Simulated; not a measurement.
GaSb:
```
GaSb
1.0
    0.00000     2.84805     2.84805
    2.84805     0.00000     2.84805
    2.84805     2.84805     0.00000
Sb Ga
1 1
Direct
  0.00000   0.00000   0.00000
  0.50000   0.50000   0.50000
```

Relaxed with PBEsol. Special points in fractions of this cell's reciprocal vectors: Γ (0.000, 0.000, 0.000); X (0.500, 0.000, 0.500); U (0.625, 0.250, 0.625); K (0.375, 0.375, 0.750); L (0.500, 0.500, 0.500); W (0.500, 0.250, 0.750).

Question: List the band energies nearest the Fermi level at these points for the unnamed program at the PBEsol level (PAW).

Answer: In eV from the Fermi level; about four levels below and three above (degenerate sets whole), none deeper than 8.9 eV; points with the same levels are listed once.

```csv
k,below,above
Γ,–,0.14 0.14 0.14 0.14
X,-5.35 -3.93 -2.51 -2.51,2.90 9.18 9.18
U,-6.15 -4.79 -1.84 -0.73,5.34 6.35 7.40
L,-7.61,0.48 0.48 2.16 2.16
W,-8.63 -5.95 -4.27 -4.27,2.26 3.37 6.76 6.76
```

Space group Fm-3m (rock salt). The start of the workflow was typed in or built on a structure type; neither database checked (COD, Materials Project) lists it. It is not the phase usual at ambient conditions (space group No. 216). Symmetry was held in the PBEsol relaxation; its stability against distortions is not shown here. Scalar-relativistic: spin–orbit coupling is off unless named, which matters more the heavier the elements.

Potentials: the earlier of the program's two PAW sets. The files were generated under PBE; for other functionals the program regenerates the frozen cores, and for LDA and PBEsol the local potential too.
